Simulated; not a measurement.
Tb$_{2}$C:
```cif
data_CTb2
_chemical_formula_sum 'Tb2 C1'
_space_group_name_H-M_alt 'P 1'
_space_group_IT_number 1
_cell_length_a 6.49929
_cell_length_b 6.49929
_cell_length_c 6.49929
_cell_angle_alpha 32.109
_cell_angle_beta 32.109
_cell_angle_gamma 32.109
loop_
_space_group_symop_operation_xyz
  'x, y, z'
loop_
_atom_site_label
_atom_site_type_symbol
_atom_site_fract_x
_atom_site_fract_y
_atom_site_fract_z
_atom_site_occupancy
Tb1 Tb 0.73917 0.73917 0.73917 1
Tb2 Tb 0.26083 0.26083 0.26083 1
C1 C 0.00000 0.00000 0.00000 1
```
The run started spin-polarised and ended ferromagnetic.

Relaxed with r²SCAN.

**Question.** Which orbitals make up the states near the Fermi level in r²SCAN in a plane-wave PAW code?

**Answer.** Within 0.5 eV of the Fermi level: Tb 4f 54 %, Tb 5d 37 %. Projections are on Löwdin-orthogonalised atomic valence shells; empty p or d shells of many metals are not among them.

**Question.** Tabulate the density of states.

**Answer.** States/eV per cell of 3 atoms, in 0.25 eV bins, energy from the Fermi level.

| E (eV) | total | Tb 4f | Tb 5d | C 2p |
|---|---|---|---|---|
| -7.85 | 0.00 | 0.00 | 0.00 | 0.00 |
| -7.60 | 0.00 | 0.00 | 0.00 | 0.00 |
| -7.35 | 0.00 | 0.00 | 0.00 | 0.00 |
| -7.10 | 0.00 | 0.00 | 0.00 | 0.00 |
| -6.85 | 0.00 | 0.00 | 0.00 | 0.00 |
| -6.60 | 0.00 | 0.00 | 0.00 | 0.00 |
| -6.35 | 0.00 | 0.00 | 0.00 | 0.00 |
| -6.10 | 0.00 | 0.00 | 0.00 | 0.00 |
| -5.85 | 0.00 | 0.00 | 0.00 | 0.00 |
| -5.60 | 0.00 | 0.00 | 0.00 | 0.00 |
| -5.35 | 41.93 | 41.47 | 0.07 | 0.06 |
| -5.10 | 6.07 | 6.01 | 0.01 | 0.00 |
| -4.85 | 0.00 | 0.00 | 0.00 | 0.00 |
| -4.60 | 0.02 | 0.00 | 0.01 | 0.00 |
| -4.35 | 0.09 | 0.01 | 0.02 | 0.02 |
| -4.10 | 8.13 | 7.93 | 0.06 | 0.04 |
| -3.85 | 0.43 | 0.03 | 0.17 | 0.11 |
| -3.60 | 1.03 | 0.03 | 0.44 | 0.30 |
| -3.35 | 1.30 | 0.03 | 0.54 | 0.42 |
| -3.10 | 1.89 | 0.04 | 0.77 | 0.69 |
| -2.85 | 1.99 | 0.05 | 0.77 | 0.80 |
| -2.60 | 1.89 | 0.05 | 0.71 | 0.79 |
| -2.35 | 2.11 | 0.07 | 0.77 | 0.95 |
| -2.10 | 2.13 | 0.09 | 0.76 | 1.04 |
| -1.85 | 3.75 | 0.13 | 1.39 | 2.01 |
| -1.60 | 7.03 | 0.36 | 2.51 | 3.94 |
| -1.35 | 0.77 | 0.01 | 0.31 | 0.31 |
| -1.10 | 0.94 | 0.01 | 0.49 | 0.24 |
| -0.85 | 1.70 | 0.10 | 1.02 | 0.26 |
| -0.60 | 4.20 | 2.14 | 1.49 | 0.21 |
| -0.35 | 7.06 | 5.72 | 0.97 | 0.13 |
| -0.10 | 1.74 | 0.19 | 1.22 | 0.12 |
| 0.15 | 2.00 | 0.19 | 1.56 | 0.10 |
| 0.40 | 1.47 | 0.39 | 0.92 | 0.05 |
| 0.65 | 4.36 | 2.00 | 2.06 | 0.08 |
| 0.90 | 18.15 | 15.62 | 2.08 | 0.17 |
| 1.15 | 7.05 | 4.40 | 2.08 | 0.26 |
| 1.40 | 2.14 | 0.63 | 1.35 | 0.07 |
| 1.65 | 5.59 | 3.84 | 1.54 | 0.09 |
| 1.90 | 17.95 | 16.19 | 1.52 | 0.10 |
| 2.15 | 4.34 | 2.47 | 1.59 | 0.15 |
| 2.40 | 2.55 | 0.58 | 1.68 | 0.16 |
| 2.65 | 1.31 | 0.08 | 1.06 | 0.09 |
| 2.90 | 1.45 | 0.09 | 1.16 | 0.11 |
| 3.15 | 1.48 | 0.07 | 1.21 | 0.11 |
| 3.40 | 1.91 | 0.06 | 1.55 | 0.16 |
| 3.65 | 2.15 | 0.06 | 1.78 | 0.17 |
| 3.90 | 2.12 | 0.04 | 1.65 | 0.22 |
| 4.15 | 1.99 | 0.04 | 1.51 | 0.22 |

Space group R-3m. The workflow started from a Materials Project entry (that database holds measured and hypothetical structures alike); the Crystallography Open Database copy checked does not list it. Whether it is the stable phase at ambient conditions was not checked. The r²SCAN relaxation kept the symmetry of its start; whether a distortion lowers the energy is not shown. The final state is ferromagnetic, chosen from 2 collinear starts compared on coarse meshes (ties went to the first, and starts can fall back to one state), not a proven ground state. The 4f shell is in the valence, and the state reached may lie above the lowest one. Other orbital occupations within this spin state were not tried. No Hubbard U is applied. Spin–orbit coupling is left out wherever it is not named.

Potentials: the later of the program's two PAW sets.
